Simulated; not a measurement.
Ca3BiN (anti-perovskite), relaxed with LDA (plane waves, PAW): a = b = c = 4.7795 Å, α = β = γ = 90.00°.

- gap (eV): 0.24
- ΔH_f (eV/atom): -1.24
- B₀ by P(V) fit (GPa): 65.3
- K_Hill (GPa): 65.4
- G_Hill (GPa): 55.1
- Θ_D (K): 381

### Question
The same phase is relaxed and computed with PBEsol in the same code. What are the cell and these values now?

### Answer
a = b = c = 4.844 Å, α = β = γ = 90.00°.

- gap (eV) = 0.31
- ΔH_f (eV/atom) = -1.11
- B₀ by P(V) fit (GPa) = 58.9
- K_Hill (GPa) = 59.0
- G_Hill (GPa) = 51.0
- Θ_D (K) = 369

Standing as an ambient phase not checked: Ca3BiN, anti-perovskite. All cells were relaxed under the symmetry of their starts (and spin orders); stability against distortions was not tested throughout. Scalar-relativistic: spin–orbit coupling is off unless named, which matters more the heavier the elements.

Potentials: the later of the program's two PAW sets.

The program is a plane-wave DFT code.

Formation energies count from the lowest solids of the elements computed at the same level, not from gases.
